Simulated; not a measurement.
## Computed properties of ThCd₂

```
Th Cd
1.0
     5.08946    0.00000    0.00000
    -2.54473    4.40760    0.00000
     0.00000    0.00000    3.38965
Th Cd
1 2
Cartesian
  0.0000 0.0000 0.0000
  0.0000 2.9384 1.6948
  2.5447 1.4692 1.6948
```

Atoms are numbered in the order listed.

Structure from Materials Project entry mp-1210 (possibly hypothetical), not relaxed further.

No spin–orbit coupling, which matters for the heavy atoms here.

Methods: DFT, LDA, all-electron LAPW, scalar-relativistic; DFT, LDA, PAW with the program's default frozen-core files, scalar-relativistic.

For LAPW: a Γ-centred 9×9×12 k mesh, Fermi–Dirac smearing of 0.05 eV, basis error target 0.5 meV/atom, no spin polarisation. PAW takes a cutoff of 420 eV at this cell (files made with PBE, cores remade for this functional). The runs share mesh, smearing and spin set-up. Values come from LAPW unless marked.

- Pressure at this cell: -5.06 GPa
- Band gap: none: bands cross the Fermi level, a metal
- Stress xx, yy, zz (compression positive): -5.68, -5.68, -3.80 GPa
- Density of states at the Fermi level (0.2 eV bin): 2.99 states/eV per cell
- Löwdin charges (with 0.77 e of the cell spilling out of the atomic basis, so their sizes and signs hang on that basis): Th1 -1.08, Cd2 0.93 e
- Bader charges (from the PAW run): Th1 +1.06, Cd2 -0.53 e
- Volume per atom: 171.0 bohr³

Of two timed runs behind this (inputs of 3 atoms), the shorter needed 29 s of wall time and the longer 92 s, on one thread (processor not recorded). The program was a development build.
